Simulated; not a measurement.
An ordered 4-atom cell of Sr2SeS on the rocksalt lattice (R-3m), relaxed with r2SCAN, was run under altered settings. All numbers are computed, without spin polarisation but where a row says otherwise.

```yaml
crystal:
  lattice:
    - [2.17671, 1.25673, 7.11567]
    - [-2.17671, 1.25673, 7.11567]
    - [0.00000, -2.51345, 7.11567]
  atoms:
    - { symbol: S, position: [0.00000, 0.00000, 0.00000] }
    - { symbol: Se, position: [0.50000, 0.50000, 0.50000] }
    - { symbol: Sr, position: [0.25272, 0.25272, 0.25272] }
    - { symbol: Sr, position: [0.74728, 0.74728, 0.74728] }
```

The base run's other keys:
```yaml
kpoints:
  mp_grid: { grid: [4, 4, 4] }
hamiltonian:
  xc: hse06
scf:
  occupations: { method: fixed }
  n_extra_bands: 5
```

It takes 14 iterations with 2297 plane waves at 420 eV and 13 k points, and leaves a mean stress of -0.12 GPa. The gap over this mesh is 3.196 eV. It ran on 4 threads of Arm Neoverse V2 (shared host).

Outcomes, with energy and stress as changes against the base:
```tsv
setting	outcome	ΔF (meV/atom)	Δ mean stress (GPa)	gap on the mesh (eV)	iterations	wall time
PBE hybrid, exx coeff 1.5, omega 0.5 1/Å	refused	–	–	–	–	0.01 s
PBE hybrid, exx coeff 0.4, omega 0.2078 1/Å	converged	–	-0.3	3.760	17	23 s
basis.ecutwfc: 350	converged, warned	+0.8	0.0	3.196	14	15 s
```
A dash marks a value that wasn't obtained or can't be compared. Stress is positive in compression. The base took 20 s.

- PBE hybrid, exx coeff 1.5, omega 0.5 1/Å. It is rejected at once. Error: invalid value for `hamiltonian.xc.exx.coeff`: must be finite and in (0, 1]; got 1.5
- PBE hybrid, exx coeff 0.4, omega 0.2078 1/Å. That is 40 % exact exchange, screened with ω = 0.2078 1/Å, against HSE06's 25 % screened at 0.208 1/Å. The mean stress moves by -0.3 GPa and the gap on the mesh by +0.564 eV (to 3.760). Totals of different functionals aren't comparable.
- basis.ecutwfc: 350. 1755 plane waves in place of 2297. Energy, stress and gap stay within 1 meV an atom, 0.1 GPa and 0.005 eV of the base. Even this lower cutoff holds these numbers. Warned: cutoff below recommended.

Within 1 meV an atom, 0.1 GPa and 0.005 eV of the base stay: basis.ecutwfc: 350.

Spin-orbit coupling is left out.

The program warns that its thresholds are loose for a hybrid's stress.
